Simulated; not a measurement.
Task: Each is relaxed and computed with plane-wave PAW LDA. Which is the only metal?
(A) NiH2O2, P-3m1 (Ni on 1a, H on 2d, O on 2d)
(B) Cr2C, P-3m1 (Cr on 2d, C on 1b)
(C) TiH8N2F6, P-3m1 (Pearson symbol hP17)
(D) MgZn2O3, P-3m1 (Mg on 1a, Zn on 2d, O on 2d, O on 1b)

Result: B, Cr2C, P-3m1 (Cr on 2d, C on 1b). Cr2C: metal; NiH2O2: gap 0.90 eV (indirect); MgZn2O3: gap 2.14 eV (direct); TiH8N2F6: gap 5.09 eV (direct). Spin orders computed, not proven ground states: NiH2O2, P-3m1 (Ni on 1a, H on 2d, O on 2d) antiferromagnetic. Standing as an ambient phase not checked: Cr2C, P-3m1 (Cr on 2d, C on 1b); NiH2O2, P-3m1 (Ni on 1a, H on 2d, O on 2d); MgZn2O3, P-3m1 (Mg on 1a, Zn on 2d, O on 2d, O on 1b); TiH8N2F6, P-3m1 (Pearson symbol hP17). Weakly bound layers, chains or molecules computed without a dispersion correction, so cells and soft constants are ill determined: NiH2O2, P-3m1 (Ni on 1a, H on 2d, O on 2d); TiH8N2F6, P-3m1 (Pearson symbol hP17). Perhaps ordered models of mixed-site phases: MgZn2O3, P-3m1 (Mg on 1a, Zn on 2d, O on 2d, O on 1b). Unstable at this level: TiH8N2F6, P-3m1 (Pearson symbol hP17). All cells were relaxed under the symmetry of their starts (and spin orders); stability against distortions was not tested throughout. Rows with no word on spin ran without spin polarisation. No Hubbard U is applied.

Potentials: the later of the program's two PAW sets.
